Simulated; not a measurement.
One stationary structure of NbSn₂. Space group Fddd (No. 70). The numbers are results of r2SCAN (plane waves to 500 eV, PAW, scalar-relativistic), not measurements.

```xyz
12
Lattice="0.0000 4.9439 9.5952 2.8493 0.0000 9.5952 2.8493 4.9439 0.0000" Properties=species:S:1:pos:R:3 pbc="T T T"
Nb     1.4246     2.4720     2.3580
Nb     1.4246     2.4720     7.2372
Nb     2.8493     4.9439     2.4396
Nb     2.8493     4.9439    16.7508
Sn     1.4246     0.8064     4.7976
Sn     1.4246     4.1375     4.7976
Sn     2.8493     1.6655     9.5952
Sn     2.8493     8.2223     9.5952
Sn     4.2739     7.4159    15.9868
Sn     4.2739     7.4159    12.7988
Sn     2.8493     4.9439     8.0012
Sn     2.8493     4.9439    11.1892
```

| Item | Result |
|---|---|
| Volume per atom | 22.53 Å³ |
| Density | 8.12 g/cm³ |
| Band gap | zero (metallic) |
| Density of states at the Fermi level | about 0.58 states/eV/atom (0.05 eV Fermi–Dirac broadening, 8×8×8 k-mesh) |
| Shortest distances | Nb–Nb 2.85 Å; Nb–Sn 2.87 Å; Sn–Sn 3.19 Å |
| k-mesh | 8×8×8 |

Band energies at high-symmetry points (eV from the Fermi level; labels of this space group; no spin-orbit coupling), from −5 eV up to 3.3 eV:

| point | energies |
|---|---|
| Γ | -3.77 -3.54 -3.17 -3.11 -3.02 -2.88 -2.77 -2.58 -2.34 -2.26 -2.22 -2.01 -1.80 -1.48 -1.27 -1.19 -1.12 -1.11 -0.42 -0.38 0.71 0.72 1.83 2.34 2.45 2.47 2.50 2.64 2.77 2.85 3.14 3.19 |
| Y | -4.35 -4.35 -2.92 -2.92 -2.85 -2.85 -2.35 -2.35 -2.25 -2.25 -1.44 -1.44 -0.98 -0.98 -0.56 -0.56 0.18 0.18 0.37 0.37 1.27 1.27 1.38 1.38 1.68 1.68 1.95 1.95 2.88 2.88 |
| T | -4.33 -4.33 -4.09 -4.09 -2.93 -2.93 -1.79 -1.79 -1.70 -1.70 -1.28 -1.28 -0.73 -0.73 -0.65 -0.65 -0.30 -0.30 0.50 0.50 0.78 0.78 1.36 1.36 1.55 1.55 2.93 2.93 3.03 3.03 3.07 3.07 |
| Z | -3.71 -3.71 -3.21 -3.21 -2.82 -2.82 -2.57 -2.57 -2.29 -2.29 -2.18 -2.18 -1.89 -1.89 -1.41 -1.41 -0.68 -0.68 -0.26 -0.26 0.72 0.72 2.05 2.05 2.44 2.44 2.75 2.75 3.01 3.01 3.12 3.12 |
| Σ0 | -4.59 -4.25 -4.12 -3.01 -2.83 -2.52 -2.38 -2.28 -1.71 -1.71 -1.69 -1.30 -1.23 -1.05 -0.67 -0.55 -0.50 -0.21 0.20 0.82 0.88 1.00 1.01 1.70 1.99 2.17 2.28 2.42 2.58 2.86 3.26 |
| U0 | -4.59 -4.25 -4.12 -3.01 -2.83 -2.52 -2.38 -2.28 -1.71 -1.71 -1.69 -1.30 -1.23 -1.05 -0.67 -0.55 -0.50 -0.21 0.20 0.82 0.88 1.00 1.01 1.70 1.99 2.17 2.28 2.42 2.58 2.86 3.26 |
| C0 | -4.27 -4.27 -3.12 -3.12 -2.87 -2.87 -2.86 -2.86 -2.04 -2.04 -1.39 -1.39 -1.06 -1.06 -0.51 -0.51 -0.42 -0.42 0.28 0.28 1.15 1.15 1.77 1.77 2.11 2.11 2.34 2.34 2.84 2.84 3.30 3.30 |
| A0 | -4.27 -4.27 -3.12 -3.12 -2.87 -2.87 -2.86 -2.86 -2.04 -2.04 -1.39 -1.39 -1.06 -1.06 -0.51 -0.51 -0.42 -0.42 0.28 0.28 1.15 1.15 1.77 1.77 2.11 2.11 2.34 2.34 2.84 2.84 3.30 3.30 |

No spin polarisation in the result.

The run could not lose the symmetry of its start.
